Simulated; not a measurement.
Level of theory: DFT, PBEsol, scalar-relativistic, collinear spin; plane waves to 420 eV with PAW datasets, 12×12×12 k-mesh, Gaussian smearing of 0.05 eV; PAW files: the program's generated set soft_2.

A crystal of composition XMg2, relaxed at this level of theory, gives this pattern between 10° and 80°.

Cu Kα1 powder pattern (kinematic, no thermal factors).
2θ (°) (relative intensity): 12.64 (100), 25.44 (23), 28.05 (70), 33.48 (82), 38.57 (14), 39.00 (27), 41.16 (25), 42.52 (22), 47.14 (19), 52.25 (3), 53.72 (14), 56.01 (19), 56.34 (10), 57.99 (9), 62.79 (8), 64.10 (15), 66.56 (11), 66.79 (2), 67.08 (6), 67.15 (23), 70.36 (10), 73.06 (9)

Question: Which lattice and cell does the pattern come from?

Answer: Tetragonal, space group I4/mmm (No. 139), a = 3.263 Å, b = 3.263 Å, c = 13.995 Å, α = 90.00°, β = 90.00°, γ = 90.00°. The line positions fix the lattice at most, not the space group, and lines under 1 % of the strongest aren't listed; this is the group of the computed cell.

The calculation on XMg2, where X is one element, gave:

```yaml
Band_gap: zero (metallic)
Density_of_states_at_the_Fermi_level: 0.71 states/(eV·atom)
Magnetic_state: ferromagnetic (the only order tried)
Site_spin_moments: X 6.93 μB
Spin_moment_of_the_cell: 7.24 μB
f_electrons_orthogonalised_atomic_orbitals: X 7.17
```

Sites: X on 2a, Mg on 4e.

Question: Which element is X?
A. Pa
B. Ra
C. Cm
D. Th

Answer: C. X is Cm, so the compound is CmMg2.

The cell came from substitution into a structure type; no database entry of this phase was matched, which doesn't show that none exists.

Without a U the 5f levels of Cm lie too near the Fermi level, so their share of the states there, and what hangs on it, is overstated. Spin–orbit coupling, which matters for such heavy elements, is left out. The run wasn't fully tested for a lower electronic state. Site moments are of spin, integrated over atomic spheres. Only parallel moments were tried, so the real magnetic order may be another.

The run behind this (3 atoms in its input, 2 SCF iterations) took 56 s on 4 threads (processor not recorded). The program was a development build.
